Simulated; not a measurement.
From formation energies to a reaction energy: BiS2

All numbers below come from DFT PBE, scalar-relativistic, plane waves, PAW. All cells share a 420 eV cutoff and Γ-centred k meshes spaced at most about 0.3 Å⁻¹ (about 0.25 or finer for metals, 2π included). No spin polarisation.

Energies over the elements count from the elements' standard structures at the same level, with no fitted energy shifts.

These are static total energies at zero pressure. Weakly bound directions are ill-defined at this level, which has no dispersion term (BiS2 I4/mmm, Bi2S3 Pnma). Spin–orbit coupling, which can matter for Bi, is left out. The reference form of S is held partly by dispersion forces, which this level lacks.

A trial structure of BiS2 (reached from: random cell; relaxed: space group I4/mmm (No. 139), a = 5.568 Å, c = 10.484 Å) has a formation energy of 0.023 eV/atom. It holds S–S pairs (shortest 2.10 Å). At its composition the lowest mixture among the elements and 4 reference phases computed alike (others may be missing) consists of these:

```json
{"phase": "S (solid)", "source": "element", "ΔE_f (eV/atom)": "-0.001"}
{"phase": "Bi2S3 (Pnma)", "source": "Materials Project", "ΔE_f (eV/atom)": "-0.362"}
```

The lowest database cell of S (-0.001) lies slightly below the reference, hence the non-zero entry.

Problem. Write the balanced decomposition and find its energy per atom, per formula unit and per mole of formula units.

Solution. Balancing Bi and S gives 2 BiS2 → S + Bi2S3. The left side holds 6 atoms, and the products take 1/6 (S) and 5/6 (Bi2S3) of them. The mixture therefore lies at 1/6 × (-0.001) + 5/6 × (-0.362) = -0.302 eV/atom. The reaction energy is -0.302 − (0.023) = -0.325 eV/atom. Times 3 atoms that is -0.975 eV per BiS2, and times 96.485 it is -94 kJ per mole of BiS2. Decomposition is downhill, so the trial structure is unstable against this mixture.
